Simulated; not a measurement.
Total density of states per atom from the unnamed program at the PBEsol level (PAW), in 0.25 eV bins, energy from the valence-band maximum:

```json
[
 {"E (eV)": "-7.85", "states/eV/atom": "0.16"},
 {"E (eV)": "-7.60", "states/eV/atom": "0.17"},
 {"E (eV)": "-7.35", "states/eV/atom": "0.21"},
 {"E (eV)": "-7.10", "states/eV/atom": "0.27"},
 {"E (eV)": "-6.85", "states/eV/atom": "0.18"},
 {"E (eV)": "-6.60", "states/eV/atom": "0.29"},
 {"E (eV)": "-6.35", "states/eV/atom": "0.39"},
 {"E (eV)": "-6.10", "states/eV/atom": "0.31"},
 {"E (eV)": "-5.85", "states/eV/atom": "0.38"},
 {"E (eV)": "-5.60", "states/eV/atom": "0.37"},
 {"E (eV)": "-5.35", "states/eV/atom": "0.43"},
 {"E (eV)": "-5.10", "states/eV/atom": "0.33"},
 {"E (eV)": "-4.85", "states/eV/atom": "0.48"},
 {"E (eV)": "-4.60", "states/eV/atom": "0.57"},
 {"E (eV)": "-4.35", "states/eV/atom": "0.43"},
 {"E (eV)": "-4.10", "states/eV/atom": "0.45"},
 {"E (eV)": "-3.85", "states/eV/atom": "0.39"},
 {"E (eV)": "-3.60", "states/eV/atom": "0.45"},
 {"E (eV)": "-3.35", "states/eV/atom": "0.40"},
 {"E (eV)": "-3.10", "states/eV/atom": "0.69"},
 {"E (eV)": "-2.85", "states/eV/atom": "0.69"},
 {"E (eV)": "-2.60", "states/eV/atom": "0.25"},
 {"E (eV)": "-2.35", "states/eV/atom": "0.80"},
 {"E (eV)": "-2.10", "states/eV/atom": "0.67"},
 {"E (eV)": "-1.85", "states/eV/atom": "0.58"},
 {"E (eV)": "-1.60", "states/eV/atom": "0.24"},
 {"E (eV)": "-1.35", "states/eV/atom": "0.37"},
 {"E (eV)": "-1.10", "states/eV/atom": "0.42"},
 {"E (eV)": "-0.85", "states/eV/atom": "0.47"},
 {"E (eV)": "-0.60", "states/eV/atom": "0.56"},
 {"E (eV)": "-0.35", "states/eV/atom": "0.43"},
 {"E (eV)": "-0.10", "states/eV/atom": "0.15"},
 {"E (eV)": "0.15", "states/eV/atom": "0.00"},
 {"E (eV)": "0.40", "states/eV/atom": "0.00"},
 {"E (eV)": "0.65", "states/eV/atom": "0.00"},
 {"E (eV)": "0.90", "states/eV/atom": "0.00"},
 {"E (eV)": "1.15", "states/eV/atom": "0.00"},
 {"E (eV)": "1.40", "states/eV/atom": "0.00"},
 {"E (eV)": "1.65", "states/eV/atom": "0.00"},
 {"E (eV)": "1.90", "states/eV/atom": "0.00"},
 {"E (eV)": "2.15", "states/eV/atom": "0.00"},
 {"E (eV)": "2.40", "states/eV/atom": "0.00"},
 {"E (eV)": "2.65", "states/eV/atom": "0.00"},
 {"E (eV)": "2.90", "states/eV/atom": "0.00"},
 {"E (eV)": "3.15", "states/eV/atom": "0.00"},
 {"E (eV)": "3.40", "states/eV/atom": "0.00"},
 {"E (eV)": "3.65", "states/eV/atom": "0.00"},
 {"E (eV)": "3.90", "states/eV/atom": "0.00"},
 {"E (eV)": "4.15", "states/eV/atom": "0.00"},
 {"E (eV)": "4.40", "states/eV/atom": "0.00"},
 {"E (eV)": "4.65", "states/eV/atom": "0.00"},
 {"E (eV)": "4.90", "states/eV/atom": "0.00"},
 {"E (eV)": "5.15", "states/eV/atom": "0.01"},
 {"E (eV)": "5.40", "states/eV/atom": "0.02"},
 {"E (eV)": "5.65", "states/eV/atom": "0.04"},
 {"E (eV)": "5.90", "states/eV/atom": "0.19"},
 {"E (eV)": "6.15", "states/eV/atom": "0.54"},
 {"E (eV)": "6.40", "states/eV/atom": "0.67"},
 {"E (eV)": "6.65", "states/eV/atom": "0.58"},
 {"E (eV)": "6.90", "states/eV/atom": "0.59"},
 {"E (eV)": "7.15", "states/eV/atom": "0.53"},
 {"E (eV)": "7.40", "states/eV/atom": "0.54"},
 {"E (eV)": "7.65", "states/eV/atom": "0.48"},
 {"E (eV)": "7.90", "states/eV/atom": "0.45"},
 {"E (eV)": "8.15", "states/eV/atom": "0.45"},
 {"E (eV)": "8.40", "states/eV/atom": "0.42"},
 {"E (eV)": "8.65", "states/eV/atom": "0.43"},
 {"E (eV)": "8.90", "states/eV/atom": "0.47"},
 {"E (eV)": "9.15", "states/eV/atom": "0.36"},
 {"E (eV)": "9.40", "states/eV/atom": "0.53"},
 {"E (eV)": "9.65", "states/eV/atom": "0.62"}
]
```

Question: Pick the material that matches.
(A) VO2, Pa-3 (V on 4a, O on 8c)
(B) FeBiO3, cubic perovskite
(C) Ta2O5, Cmmm (Ta on 4i, O on 4j, O on 4i, O on 2a)
(D) Si2N2O, Cmc2_1 (Si on 8b, N on 8b, O on 4a)

Answer: D, Si2N2O, Cmc2_1 (Si on 8b, N on 8b, O on 4a). Top 1 eV of the valence band: N 2p 79 %, O 2p 14 %. Bottom 1 eV of the conduction band: Si 3p 29 %, Si 3s 24 %, N 2s 21 %, O 2s 5 %, outside the projected shells 17 %. Projections are on Löwdin-orthogonalised atomic valence shells; empty p or d shells of many metals are not among them.

The first step of the workflow began from a Materials Project structure, measured or hypothetical; the Crystallography Open Database files this formula in space group No. 36, but the cells were not matched. Its standing as an ambient phase is unchecked. Symmetry was held in the PBEsol relaxation; its stability against distortions is not shown here.

Potentials: the earlier of the program's two PAW sets. The files were generated under PBE; for other functionals the program regenerates the frozen cores, and for LDA and PBEsol the local potential too.
